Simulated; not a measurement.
In plane-wave PAW PBEsol, MoN in the hexagonal phase (P6_3mc; Mo on 6c, Mo on 2a, N on 6c, N on 2b) relaxes to a = 5.687 Å, c = 5.614 Å. Mo on 6c has 6 nearest neighbours from 2.14 Å (octahedral); Mo on 2a has 6 nearest neighbours from 2.12 Å (octahedral); N on 6c has 6 nearest neighbours from 2.12 Å (trigonal prismatic); N on 2b has 6 nearest neighbours from 2.16 Å (trigonal prismatic). Against the elements it lies at -0.60 eV/atom, with no fitted shifts.

Electronic character: metallic (no gap).

The first step of the workflow began from a Materials Project structure, measured or hypothetical; the Crystallography Open Database files this formula in space group No. 186, but the cells were not matched. Whether it is the stable phase at ambient conditions was not checked. The cell was relaxed with PBEsol under the symmetry of its start; its stability against distortions is not shown here. No spin polarisation was allowed. The references are the lowest solids computed at this level, not always the standard phases (solids in place of the gases). Spin–orbit coupling is left out wherever it is not named.

Potentials: the earlier of the program's two PAW sets. The files were generated under PBE; for other functionals the program regenerates the frozen cores, and for LDA and PBEsol the local potential too.
